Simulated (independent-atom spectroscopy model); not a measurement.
Electron backscattering and penetration of TaGaO₄

Material: TaGaO₄, density 7.906 g/cm³ (from a DFT-relaxed cell). Monte Carlo simulation with 6000 electron tracks, free-atom Dirac elastic cross sections and the Joy-Luo stopping power; no straggling, secondaries or channelling.

Beam tilt 70° from the normal.

| beam (keV) | backscatter coefficient | mean exit energy / beam energy | depth holding 99 % of tracks (nm) | median deposition depth (nm) | radius holding 90 % of exits (nm) |
| --- | --- | --- | --- | --- | --- |
| 2 | 0.55 | 0.74 | 30 | 5.9 | 21 |
| 3 | 0.56 | 0.77 | 53 | 11 | 34 |
| 50 | 0.64 | 0.85 | 4700 | 1200 | 2600 |

Run: 0.93 s of CPU time on 1 thread of Intel(R) Xeon(R) Processor @ 2.60GHz (shared host), peak memory 0.87 GiB.
